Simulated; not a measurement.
YHO$_{2}$:
```yaml
crystal:
  lattice:
    - [4.27682, 0.00000, 0.00000]
    - [0.00000, 3.60861, 0.00000]
    - [-1.92159, 0.00000, 5.60222]
  atoms:
    - { symbol: Y, position: [0.33214, 0.75000, 0.68914] }
    - { symbol: Y, position: [0.66786, 0.25000, 0.31086] }
    - { symbol: H, position: [0.01481, 0.25000, 0.92295] }
    - { symbol: H, position: [0.98519, 0.75000, 0.07705] }
    - { symbol: O, position: [0.23388, 0.25000, 0.44899] }
    - { symbol: O, position: [0.76612, 0.75000, 0.55101] }
    - { symbol: O, position: [0.24892, 0.25000, 0.93888] }
    - { symbol: O, position: [0.75108, 0.75000, 0.06112] }
```

Relaxed with PBEsol.

Problem. Give charges and volumes of the independent atoms from Bader basins, DFT-PBEsol with PAW potentials.

Solution. 

| atom | Bader charge (e) | Bader volume (Å³) |
|---|---|---|
| Y1 | +2.15 | 12.4 |
| H3 | +0.55 | 2.5 |
| O5 | -1.39 | 14.1 |
| O7 | -1.32 | 14.2 |

Space group P2_1/m. The first step of the workflow began from a Materials Project structure, measured or hypothetical; the Crystallography Open Database copy checked does not list it. Whether it is the stable phase at ambient conditions was not checked. The cell was relaxed with PBEsol under the symmetry of its start; its stability against distortions is not shown here. The run is not spin-polarised.

Potentials: the later of the program's two PAW sets.
